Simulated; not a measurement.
ZrRh:
```
CELL_PARAMETERS angstrom
      3.27944     0.00000     0.00000
      0.00000     3.27944     0.00000
      0.00000     0.00000     3.27944
ATOMIC_POSITIONS crystal
  Rh 0.00000 0.00000 0.00000
  Zr 0.50000 0.50000 0.50000
```

Relaxed with r²SCAN. Special points in fractions of this cell's reciprocal vectors: Γ (0.000, 0.000, 0.000); X (0.000, 0.500, 0.000); M (0.500, 0.500, 0.000); R (0.500, 0.500, 0.500).

Q: List the band energies nearest the Fermi level at these points for the unnamed program at the r²SCAN level (PAW).

A: In eV from the Fermi level; about four levels below and three above (degenerate sets whole), none deeper than 8.9 eV; points with the same levels are listed once.

| k | below | above |
|---|---|---|
| Γ | -5.29 -5.29 -2.55 -2.55 -2.55 | 1.16 1.16 4.33 4.33 4.33 |
| X | -2.68 -2.68 -2.03 -1.23 | 0.14 0.85 0.85 |
| M | -3.81 -3.81 -1.10 -0.30 | 1.05 1.05 1.80 |
| R | -2.35 -2.35 -2.35 -1.05 -1.05 | 4.97 4.97 5.87 |

Space group Pm-3m (CsCl type). The workflow started from an entry of the Crystallography Open Database (COD), which files this formula under 2 space groups. Whether it is the stable phase at ambient conditions was not checked. The r²SCAN relaxation kept the symmetry of its start; of distortions, only those at the zone centre were tested. The run is not spin-polarised. Scalar-relativistic: spin–orbit coupling is off unless named, which matters more the heavier the elements.

Potentials: the later of the program's two PAW sets.
